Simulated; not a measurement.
## Settings compared: MnHS2

input.yaml:

```yaml
crystal:
  lattice:
    - [-4.72031334, 0.0, 0.0]
    - [0.0, 0.0, 3.73234106]
    - [0.0, 7.56226014, 1.86617053]
  atoms:
    - { symbol: Mn, position: [0.75, 0.19, 0.62], spin: 3.8 }
    - { symbol: Mn, position: [0.25, 0.81, 0.38], spin: 3.8 }
    - { symbol: S, position: [0.75, 0.81, 0.38] }
    - { symbol: S, position: [0.25, 0.19, 0.62] }
    - { symbol: S, position: [0.75, 0.577, 0.846], spin: -0.4 }
    - { symbol: S, position: [0.25, 0.423, 0.154], spin: -0.4 }
    - { symbol: H, position: [0.0, 0.0, 0.0], spin: 0.4 }
    - { symbol: H, position: [0.5, 0.0, 0.0], spin: 0.4 }
kpoints:
  mp_grid: { grid: [4, 5, 5], shift: [0, 0, 0] }
magnetization:
  spin_polarized: true
scf:
  occupations: { method: methfessel_paxton, width: 0.0169 }
hamiltonian:
  pseudopotentials: { kind: paw }
  xc: r2scan
basis:
  ecutwfc: 500
output:
  forces: true
  stress: true
  eigenvalues: true
relax:
  max_steps: 40
  cell: {}
```

Launch command:

```bash
dft run input.yaml --threads 1 --pin off --max-ram 2560MiB --backend cpu --events-out ev --progress --plain --runs-dir out
```

Origin of the cell: a known structure type with other elements, at an estimated volume, so it need not be a known compound.

Output of this run (shortened):

```
Pseudopotentials: kind: paw
Pseudopotential: Mn, paw, valence charge 15, recommended cutoff 500 eV (meta_gga), Mn.paw
Pseudopotential: S, paw, valence charge 6, recommended cutoff 500 eV (meta_gga), S.paw
Pseudopotential: H, paw, valence charge 1, recommended cutoff 500 eV (meta_gga), H.paw
Functional definition: r2SCAN
  exchange = r2scan_x(k0 = k0, k1 = k1, a1 = a1)
  correlation = r2scan_c
Crystal: 8 atoms, lattice volume = 133.231 Å³
Basis set: ecut = 500 eV, 3401 PW (Γ), exchange–correlation on 144×120×240 points (64 copies of the dense FFT grid, shifted against one another)
Bands: 41, of which v1, the nominal top of the filled ones, is band 28 counted from 1 (27 counted from 0)
Symmetry: 8 space group operations
[… 11 lines left out …]
Starting moments: Σ|m| = 9.2 μB on 6 of 8 sites
Functional: x = r2scan, c = r2scan; τ floored in thin density (d = 2e-4 eV/Å³)
SCF iter   1: F=—  HF=-11461.124489 eV  Δρ=4.22e-2  dr2=8.72e0  dr2_τ=3.28e-2  dr2_m=8.53e-1  M=7.880 μB ∫|m|=9.691 μB
SCF iter   2: F=—  HF=-11461.341127 eV  Δρ=1.57e-2  dr2=5.30e0  dr2_τ=5.74e-3  dr2_m=6.14e-3  M=7.905 μB ∫|m|=9.870 μB  defer=243  κ⁻¹=1.0e0(r=1)
SCF iter   3: F=—  HF=-11461.441530 eV  Δρ=7.82e-3  dr2=6.00e-1  dr2_τ=2.20e-3  dr2_m=2.71e-2  M=8.000 μB ∫|m|=10.089 μB  defer=243  κ⁻¹=1.7e-1(r=2)
SCF iter   4: F=—  HF=-11461.586510 eV  Δρ=7.25e-3  dr2=1.17e-1  dr2_τ=1.63e-3  dr2_m=1.09e-2  M=8.000 μB ∫|m|=10.245 μB  defer=250  κ⁻¹=9.5e-3(r=3)
SCF iter   5: F=—  HF=-11461.672994 eV  Δρ=3.48e-3  dr2=5.37e-2  dr2_τ=3.62e-4  dr2_m=1.93e-3  M=8.000 μB ∫|m|=10.436 μB  defer=250
[… 8 lines left out …]
SCF iter  14: F=—  HF=-11461.768475 eV  S|Δr|=    0.00e0  Δρ=6.78e-5  dr2=2.66e-5  dr2_τ=1.35e-7  dr2_m=1.92e-7  M=8.000 μB ∫|m|=10.513 μB  defer=249  κ⁻¹=5.1e-3(r=3)
SCF iter  15: F=—  HF=-11461.768485 eV  S|Δr|=    0.00e0  Δρ=4.55e-5  dr2=1.47e-5  dr2_τ=5.39e-8  dr2_m=5.46e-8  M=8.000 μB ∫|m|=10.512 μB  defer=249  κ⁻¹=1.2e-3(r=4)
SCF iter  16: F=—  HF=-11461.768496 eV  S|Δr|=    0.00e0  Δρ=1.72e-5  dr2=1.80e-6  dr2_τ=1.81e-8  dr2_m=9.27e-8  M=8.000 μB ∫|m|=10.510 μB  defer=249  κ⁻¹=8.5e-5(r=5)
SCF iter  17: F=—  HF=-11461.768496 eV  S|Δr|=    0.00e0  Δρ=8.15e-6  dr2=2.92e-7  dr2_τ=2.36e-9  dr2_m=5.26e-9  M=8.000 μB ∫|m|=10.510 μB  defer=249  κ⁻¹=3.5e-5(r=6)
SCF iter  18: F=-11461.768496 eV  HF=-11461.768496 eV  S|Δr|=    0.00e0  Δρ=5.00e-6  dr2=6.88e-8  dr2_τ=9.23e-10  dr2_m=4.84e-9  M=8.000 μB ∫|m|=10.510 μB
relax step   1: F+E_penalty+E_count = -11461.768496 eV  Δ(F+E_penalty+E_count) = +0.000e0 eV  max|allowed force component| = 1.020e0 eV/Å  Δτ_max = 0.0000 Å  P = -6.053 GPa  Ω = 133.231 Å³  ( […]
relax step   2: F+E_penalty+E_count = -11462.530390 eV  Δ(F+E_penalty+E_count) = -7.619e-1 eV  max|allowed force component| = 8.457e-1 eV/Å  Δτ_max = 0.0636 Å  P = -4.189 GPa  Ω = 126.435 Å³ […]
relax step   3: F+E_penalty+E_count = -11463.072163 eV  Δ(F+E_penalty+E_count) = -5.418e-1 eV  max|allowed force component| = 3.272e-1 eV/Å  Δτ_max = 0.0929 Å  P = +0.373 GPa  Ω = 121.046 Å³ […]
relax step   4: F+E_penalty+E_count = -11463.188275 eV  Δ(F+E_penalty+E_count) = -1.161e-1 eV  max|allowed force component| = 2.500e-1 eV/Å  Δτ_max = 0.1675 Å  P = -0.595 GPa  Ω = 121.675 Å³ […]
relax step   5: F+E_penalty+E_count = -11463.224701 eV  Δ(F+E_penalty+E_count) = -3.643e-2 eV  max|allowed force component| = 2.069e-2 eV/Å  Δτ_max = 0.0363 Å  P = -0.119 GPa  Ω = 120.846 Å³ […]
relax step   6: F+E_penalty+E_count = -11463.225007 eV  Δ(F+E_penalty+E_count) = -3.064e-4 eV  max|allowed force component| = 9.078e-3 eV/Å  Δτ_max = 0.0050 Å  P = +0.039 GPa  Ω = 120.540 Å³ […]
relax step   7: F+E_penalty+E_count = -11463.225111 eV  Δ(F+E_penalty+E_count) = -1.039e-4 eV  max|allowed force component| = 6.797e-3 eV/Å  Δτ_max = 0.0038 Å  P = +0.023 GPa  Ω = 120.459 Å³ […]
relax step   8: F+E_penalty+E_count = -11463.225108 eV  Δ(F+E_penalty+E_count) = +3.012e-6 eV  max|allowed force component| = 1.010e-3 eV/Å  Δτ_max = 0.0009 Å  P = -0.001 GPa  Ω = 120.515 Å³ […]
relax step   9: F+E_penalty+E_count = -11463.223070 eV  Δ(F+E_penalty+E_count) = +2.038e-3 eV  max|allowed force component| = 1.098e-3 eV/Å  Δτ_max = 0.0000 Å  P = -0.017 GPa  Ω = 120.515 Å³  stress off target by 3.48e-2 GPa […]
SCF 9 converged in 9 iterations: F = -11463.223070 eV  dr2 = 3.11e-11
basis re-selected at this cell: Δ(F+E_penalty+E_count) = +2.038e-3 eV, ΔP = -0.015 GPa vs the last step (what re-selecting the basis moved, of the pressure what is left beyond the Pulay corre […]
SCF converged after 9 iterations
Stability not checked: this state was not tested for a lower state beside it, because cold or Methfessel-Paxton smearing, or corrected tetrahedra, fill the levels in a way that the test cannot read (fill_not_monotonic; […]
Magnetization: 8.0000 μB (32.0000 up, 24.0000 down)
Absolute magnetization: 8.8918 μB (∫|ρ↑−ρ↓|, with the PAW one-centre terms)
Spin contamination: 0.4095 ħ² per cell (⟨S²⟩ above its minimum at these occupations)
Per-site moments (μB) at R_I (Å): [(3.510345, 0.965337), (3.510345, 0.965337), (-0.082656, 0.974704), (-0.082656, 0.974704), (-0.065890, 0.944569), (-0.065890, 0.944569), (0.334918, 0.944569), (0.334918, 0.944569)]
Free energy (F): -11463.223070 eV
Harris-Foulkes:  -11463.223070 eV  (|F-HF|=5.82e-11)
Internal energy: -11463.223154 eV  (E = F + TS)
E sigma→0 (E₀):  -11463.223091 eV
Entropy (-TS):   0.000084 eV (0.011 meV/atom)
Fermi energy:    7.333074 eV
--- Per-component energies (eV) ---
  E_band       = -744.206508
  E_kinetic    = 1046.994811
  E_local      = -6896.987847  (includes V_loc(G=0)·N_el)
  E_nonlocal   = 610.289730
  E_hartree    = 2913.872283
  E_xc         = -598.783368
  E_vxc        = -718.134749  (∫ρ·V_xc dr)
  E_paw        = -5062.943494  (= ΣΔE_a)
  E_vpaw       = -654.718247  (= ΣTr[D̂ρ^β])
  E_aug_tail   = -0.000556  (compensation charges beyond the density's cutoff)
  E_vtau       = 40.605830  (kinetic-family band-sum trace: ∫τ·v_τ [+ j·A + Jᵃ·Aᵃ] dr)
  E_ewald      = -3474.659560
  E_core_change = -1.005153  (= ΣΔE_core)
  E_smearing   = 0.000084  (= −TS)
  Σ components = -11463.223070   (vs F -11463.223070, Δ=0.00e0)
--- Forces (eV/Å), atoms counted from 1 ---
  atom   1  Mn    -0.000000    -0.000903    -0.000000
  atom   2  Mn     0.000000     0.000903     0.000000
  atom   3  S      0.000000     0.001098    -0.000000
  atom   4  S     -0.000000    -0.001098     0.000000
  atom   5  S     -0.000000     0.000811     0.000000
  atom   6  S      0.000000    -0.000811    -0.000000
  atom   7  H      0.000000     0.000000    -0.000000
  atom   8  H      0.000000     0.000000    -0.000000
  max |Σ_I F_I| component: 1.08e-19 eV/Å
--- Stress (GPa, compression-positive) ---
       -0.001421      -0.000000       0.000000
       -0.000000      -0.014012      -0.000000
        0.000000      -0.000000      -0.034824
  P = ⅓ Tr σ = -0.0168 GPa (-0.168 kbar)
--- Relaxed structure (8 steps of the walk, 8 accepted, 1 SCFs on fresh bases) ---
  F+E_penalty+E_count = -11463.223070 eV   max|allowed force component| = 1.098e-3 eV/Å   (the final SCF, on the basis selected at the relaxed cell)
  cell:  # Å, volume = 120.5149 Å³
    - [-4.946623, 0.0, 0.0]
    - [0.0, 0.0, 3.240110]
    - [0.0, 7.519208, 1.620055]
  atoms:
    - { symbol: Mn, position: [0.750000, 0.181709, 0.636581] }
    - { symbol: Mn, position: [0.25, 0.818291, 0.363419] }
    - { symbol: S, position: [0.750000, 0.796091, 0.407818] }
    - { symbol: S, position: [0.25, 0.203909, 0.592182] }
    - { symbol: S, position: [0.750000, 0.569411, 0.861178] }
    - { symbol: S, position: [0.25, 0.430589, 0.138822] }
    - { symbol: H, position: [0.0, -1.774e-19, 3.548e-19] }
    - { symbol: H, position: [0.5, -1.774e-19, 3.548e-19] }
```

The same input was run again with these changes:

1. `kpoints.mp_grid.grid` [4, 5, 5] → [2, 2, 2]
2. `basis.xc_grid` default → 3; `scf.convergence.dr2_threshold` default → 1.0e-08; `scf.eigensolver.kind` default → davidson; `basis.precision` default → f64
3. `basis.ecutwfc` 500 → "250 eV"
4. `hamiltonian.hubbard` default → { sites: [{ species: Mn, l: d, u_eff: 40.0 }] }; `scf.max_iter` default → 50

```json
{"run": "base", "end": "converged", "SCF iterations": "91", "volume (Å³/atom)": "15.06", "max force component (eV/Å)": "0.001", "gap on mesh (eV)": "none", "moment (μB)": "8.00", "ΔE(σ→0) (meV/atom)": "0"}
{"run": "1", "end": "converged", "SCF iterations": "86", "volume (Å³/atom)": "15.73", "max force component (eV/Å)": "0.004", "gap on mesh (eV)": "none", "moment (μB)": "8.00", "ΔE(σ→0) (meV/atom)": "51.49"}
{"run": "2", "end": "converged", "SCF iterations": "106", "volume (Å³/atom)": "15.06", "max force component (eV/Å)": "0.001", "gap on mesh (eV)": "none", "moment (μB)": "8.00", "ΔE(σ→0) (meV/atom)": "0.00"}
{"run": "3", "end": "relaxation steps ran out", "SCF iterations": "362", "volume (Å³/atom)": "–", "max force component (eV/Å)": "–", "gap on mesh (eV)": "–", "moment (μB)": "–", "ΔE(σ→0) (meV/atom)": "–"}
{"run": "4", "end": "converged", "SCF iterations": "165", "volume (Å³/atom)": "16.33", "max force component (eV/Å)": "0.005", "gap on mesh (eV)": "none", "moment (μB)": "10.20", "ΔE(σ→0) (meV/atom)": "–"}
```

Energies are compared only where functional, datasets, charge and starting cell are the same.


Not properties of the system: run 1 (too coarse or loose: `kpoints.mp_grid.grid` = [2, 2, 2]), run 4 (an enormous U).

Caveats of the base run: one start, so the magnetic state may not be the lowest; the k mesh is coarse if the cell is a metal; the relaxation held the start's symmetry, so the end may be a saddle point.

Run 4: the end state was compared with a single point and may differ.

The base run took 5.9 min on 1 thread of Intel(R) Xeon(R) 6975P-C (Granite Rapids), on a shared host, peak memory 0.91 GiB, from the program's own first density.
